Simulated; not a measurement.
Relaxed MgS (rock salt):

```
MgS
1.0
    0.00000     5.22972     5.22972
    2.61486     0.00000     2.61486
    2.61486     2.61486     0.00000
Mg S
2 2
Direct
  0.25000   0.50000   0.50000
  0.75000   0.50000   0.50000
  0.00000   0.00000   0.00000
  0.50000   0.00000   0.00000
```

The atoms are displaced by Q × the pattern below (from a DFPT mode at L = (0.5, 0.0, 0.0), largest move 1; Q in Å), at fixed cell. (q is in reciprocal vectors of the primitive cell; the cell shown is doubled to hold the pattern.)

```csv
atom,x,y,z
Mg1,-0.577,0.577,0.577
Mg2,0.577,-0.577,-0.577
```

Atoms not listed stay in place.

All values below come from PBE (plane waves to 420 eV, PAW, scalar-relativistic). k mesh 11×11×11 (Γ-centred), Fermi-Dirac smearing 0.05 eV. MgS was relaxed with its symmetry unable to fall. The relaxation of MgS began in P3_121 and ended in this group.

At one point of the scan the forces (eV/Å) are:

```json
[
 {"atom": "Mg1", "Fx": "-0.606", "Fy": "0.606", "Fz": "0.606"},
 {"atom": "Mg2", "Fx": "0.606", "Fy": "-0.606", "Fz": "-0.606"},
 {"atom": "S3", "Fx": "0.000", "Fy": "0.000", "Fz": "0.000"},
 {"atom": "S4", "Fx": "0.000", "Fy": "0.000", "Fz": "0.000"}
]
```

Problem. Which point is it?
A. Q = -0.187 Å
B. Q = -0.093 Å
C. Q = -0.233 Å
D. Q = -0.140 Å

Solution. B, Q = -0.093 Å

(For displaced atoms, the force is minus the slope of the energy, and its curvature is a force constant, which sets phonon frequencies.)
